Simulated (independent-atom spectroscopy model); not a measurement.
## X-ray reflectivity of Au / Fe / SrTiO₃

Calculated: specular X-ray reflectivity by Parratt recursion with Névot-Croce roughness and Henke factors; no beam divergence or background; θ is the grazing angle of incidence, not 2θ. Photon energy 8047.8 eV; layers from the top.

```tsv
layer	density (g/cm³)	thickness (nm)	roughness of its top (nm)
Au	16.6	19.4	0.69
Fe	6.87	10.3	0.37
SrTiO₃	5.12	substrate	0.42
```

(θ (°), log₁₀ R): (0.080, -0.01), (0.110, -0.02), (0.140, -0.03), (0.170, -0.03), (0.200, -0.04), (0.230, -0.05), (0.260, -0.06), (0.290, -0.06), (0.320, -0.07), (0.350, -0.09), (0.380, -0.10), (0.410, -0.12), (0.440, -0.15), (0.470, -0.20), (0.500, -0.29), (0.530, -0.51), (0.560, -0.92), (0.590, -0.94), (0.620, -1.00), (0.650, -1.33), (0.680, -1.76), (0.710, -1.70), (0.740, -1.58), (0.770, -1.62), (0.800, -1.80), (0.830, -2.18), (0.860, -2.63), (0.890, -2.35), (0.920, -2.08), (0.950, -2.07), (0.980, -2.28), (1.010, -2.77), (1.040, -3.34), (1.070, -2.94), (1.100, -2.68), (1.130, -2.63), (1.160, -2.70), (1.190, -2.90), (1.220, -3.31), (1.250, -4.12), (1.280, -3.61), (1.310, -3.13), (1.340, -2.98), (1.370, -3.06), (1.400, -3.37), (1.430, -4.11), (1.460, -4.89), (1.490, -3.90), (1.520, -3.62), (1.550, -3.55)

The reflectivity stays below one half from 0.53° on. Away from its ends the grid shows 5 minima deeper than 0.02 in log₁₀ R, and log₁₀ R is -3.6 at 1.55°.
